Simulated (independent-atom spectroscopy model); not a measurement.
## LaInNi₅: electron backscattering and penetration

Material: LaInNi₅, density 8.608 g/cm³ (from a DFT-relaxed cell). Monte Carlo simulation with 6000 electron tracks, free-atom Dirac elastic cross sections and the Joy-Luo stopping power; no straggling, secondaries or channelling.

Beam tilt 70° from the normal.

```
beam (keV)  backscatter coefficient  mean exit energy / beam energy  depth holding 99 % of tracks (nm)  median deposition depth (nm)  radius holding 90 % of exits (nm)
         3                     0.60                            0.79                                 45                            10                                 29
        15                     0.62                            0.83                                580                           150                                330
        30                     0.62                            0.84                               1800                           480                               1100
```

Run: 0.96 s of CPU time on 1 thread of Intel(R) Xeon(R) Processor @ 2.60GHz (shared host), peak memory 0.87 GiB.
